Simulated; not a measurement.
Starting cell, TiPbO3 (cubic perovskite):

```xyz
5
Lattice="3.9665 0.0000 0.0000 0.0000 3.9665 0.0000 0.0000 0.0000 3.9665" Properties=species:S:1:pos:R:3 pbc="T T T"
Pb     0.0000     0.0000     0.0000
Ti     1.9833     1.9833     1.9833
O      0.0000     1.9833     1.9833
O      1.9833     1.9833     0.0000
O      1.9833     0.0000     1.9833
```

In this cell atom 5 (O, nearest neighbour Ti at 1.983 Å; its periodic images, 4.0 Å or more away, move with it) is moved by s along Cartesian x, unit vector (1.000, 0.000, 0.000); all other atoms and the cell stay fixed.

Method: PBE (plane waves to 420 eV, PAW, scalar-relativistic). k mesh 7×7×7 (Γ-centred), Fermi-Dirac smearing 0.05 eV. The energy includes the smearing's −TS. F∥ is the force on the atom along that direction. Spin-orbit coupling is left out, though Pb is heavy. The PAW data are the program's earlier set. This is a high-temperature form of TiPbO3. TiPbO3 is run without spin polarisation. TiPbO3 was relaxed with its symmetry unable to fall. ΔE is measured from the undisplaced structure.

```tsv
s (Å)	ΔE (meV/cell)	F∥ (eV/Å)
-0.590	…	2.637
-0.472	…	1.946
-0.354	225	1.354
-0.236	…	0.843
-0.118	23	0.399
0.000	0	0.000
0.118	23	-0.399
0.236	…	-0.843
0.354	225	-1.354
0.472	…	-1.946
0.590	…	-2.637
```

Question: Fill in the missing entries.

Answer: 
- -0.590, ΔE (meV/cell): 688
- -0.472, ΔE (meV/cell): 419
- -0.236, ΔE (meV/cell): 96
- 0.236, ΔE (meV/cell): 96
- 0.472, ΔE (meV/cell): 419
- 0.590, ΔE (meV/cell): 688

(A displaced cell: forces are minus the slopes of the energy, force constants its curvatures, and phonons follow from these.)
